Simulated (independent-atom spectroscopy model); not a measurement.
## Simulated characterisation of Al₉Rh₂

Density 4.256 g/cm³ (from a DFT-relaxed cell); formula mass 449 g/mol; mass fractions Al 54.1 %, Rh 45.9 %.

**Microprobe k-ratios.** k-ratios are calculated against notional pure-element standards by Monte Carlo with 8000 tracks; absorption is included, secondary fluorescence is not, and H to Be give no line.

Beam 25 keV at normal incidence, take-off angle 40°.

| line | mass share (%) | k-ratio | k / mass fraction | escaping fraction | mean depth (nm) |
| --- | --- | --- | --- | --- | --- |
| Al Kα | 54.1 | 0.354 | 0.65 | 0.46 | 1000 |
| Rh Lα | 45.9 | 0.362 | 0.79 | 0.62 | 980 |

**Electron backscattering and penetration.** Simulated by single-scattering Monte Carlo in a thick homogeneous target (6000 tracks per energy, so values carry statistical noise): Dirac partial-wave elastic cross sections of free atoms and continuous slowing down by the Joy-Luo formula, without straggling or secondary electrons. Tracks are followed down to 3 % of the beam energy or 100 eV, whichever is larger.

Beam tilt 0° from the normal.

```csv
beam (keV),backscatter coefficient,mean exit energy / beam energy,depth holding 99 % of tracks (nm),median deposition depth (nm),radius holding 90 % of exits (nm)
2,0.26,0.68,57,18,28
10,0.25,0.67,680,220,370
20,0.26,0.67,2100,690,1300
```

Cost: of two timed runs behind this (inputs of 22 atoms), the shorter needed 0.81 s of wall time and the longer 1 s, on one thread of Intel Xeon at 2.6 GHz (Ice Lake). The hosts were shared with other jobs, which can slow a run.
